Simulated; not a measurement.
Q: Each is relaxed and computed with PBEsol (plane waves, PAW). Which is the only metal?
A) Si3N4, Fd-3m (Si on 16c, Si on 8b, N on 32e)
B) BaSi2, P6/mmm (Si on 2d, Ba on 1a)
C) SiBi2O5, Cmc2_1 (Pearson symbol oS32)
D) SiC, Pnma (Si on 4c, C on 4c)

A: B, BaSi2, P6/mmm (Si on 2d, Ba on 1a). BaSi2: metal; Si3N4: gap 3.29 eV (indirect); SiC: gap 2.49 eV (indirect); SiBi2O5: gap 2.70 eV. Typed or built starts, not in the databases checked: SiC, Pnma (Si on 4c, C on 4c). Not the usual ambient phase: Si3N4, Fd-3m (the high-pressure spinel); BaSi2, P6/mmm (the usual phase is orthorhombic and semiconducting); SiC, Pnma (Si on 4c, C on 4c). Standing as an ambient phase not checked: SiBi2O5, Cmc2_1 (Pearson symbol oS32). All cells were relaxed under the symmetry of their starts (and spin orders); stability against distortions was not tested throughout. Scalar-relativistic: spin–orbit coupling is off unless named, which matters more the heavier the elements.

Potentials: the later of the program's two PAW sets.
